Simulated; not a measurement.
MoSe$_{2}$ (2H-MoS2 type, space group P6_3/mmc)

```
CELL_PARAMETERS angstrom
      3.22765     0.00000     0.00000
     -1.61383     2.79523     0.00000
      0.00000     0.00000    12.34574
ATOMIC_POSITIONS crystal
  Mo 0.33333 0.66667 0.25000
  Mo 0.66667 0.33333 0.75000
  Se 0.33333 0.66667 0.61469
  Se 0.66667 0.33333 0.11469
  Se 0.66667 0.33333 0.38531
  Se 0.33333 0.66667 0.88531
```

In this cell atom 6 (Se, nearest neighbour Mo at 2.503 Å; its periodic images, 3.2 Å or more away, move with it) is moved by s along Cartesian z, unit vector (0.000, 0.000, 1.000); all other atoms and the cell stay fixed.

The numbers are results of PBEsol-D3(BJ) (plane waves to 420 eV, PAW, scalar-relativistic), not measurements. k mesh 9×9×3 (Γ-centred), Fermi-Dirac smearing 0.05 eV. E stands for the smeared free energy. Compression counts positive. As the smearing reaches across the gap at some points, energies and forces of such displacements shift with the k mesh and the smearing. F∥ is the force on the atom along that direction. MoSe2 is run without spin polarisation. MoSe2 was relaxed with its symmetry unable to fall. The PAW data are the program's earlier set. ΔE is measured from the undisplaced structure.

```json
[
 {"s (Å)": "-0.750", "ΔE (meV/cell)": "6015", "F∥ (eV/Å)": "15.500", "P (GPa)": "31.6"},
 {"s (Å)": "-0.600", "ΔE (meV/cell)": "3878", "F∥ (eV/Å)": "12.876", "P (GPa)": "23.2"},
 {"s (Å)": "-0.450", "ΔE (meV/cell)": "2156", "F∥ (eV/Å)": "9.963", "P (GPa)": "15.7"},
 {"s (Å)": "-0.300", "ΔE (meV/cell)": "903", "F∥ (eV/Å)": "6.530", "P (GPa)": "9.2"},
 {"s (Å)": "-0.150", "ΔE (meV/cell)": "204", "F∥ (eV/Å)": "2.868", "P (GPa)": "3.9"},
 {"s (Å)": "0.000", "ΔE (meV/cell)": "0", "F∥ (eV/Å)": "0.000", "P (GPa)": "0.0"},
 {"s (Å)": "0.150", "ΔE (meV/cell)": "161", "F∥ (eV/Å)": "-2.016", "P (GPa)": "-2.7"},
 {"s (Å)": "0.300", "ΔE (meV/cell)": "569", "F∥ (eV/Å)": "-3.319", "P (GPa)": "-4.5"},
 {"s (Å)": "0.450", "ΔE (meV/cell)": "1129", "F∥ (eV/Å)": "-4.075", "P (GPa)": "-5.3"},
 {"s (Å)": "0.600", "ΔE (meV/cell)": "1772", "F∥ (eV/Å)": "-4.437", "P (GPa)": "-5.5"},
 {"s (Å)": "0.750", "ΔE (meV/cell)": "2453", "F∥ (eV/Å)": "-4.659", "P (GPa)": "-4.9"}
]
```

Read from the data:

| Item | Result |
|---|---|
| Energy at s = 0.750 Å | 2453 meV/cell |
| Force along the line at s = -0.750 Å | 15.5 eV/Å |
| Symmetry of the curve | not even: the negative side lies higher at ±0.750 Å |
| Shape of the curve | a single well with its minimum at or next to zero displacement |
| Force constant k = d²E/ds² at s = 0 (finite differences) | 16.2 eV/Å² |
| Harmonic estimate at the end of the scan | ½ks² = 4566 meV/cell against the computed 2453 meV/cell, so the well is softer than harmonic there |

The 11 points together took roughly 5 core-minutes.

(A displaced cell: forces are minus the slopes of the energy, force constants its curvatures, and phonons follow from these.)
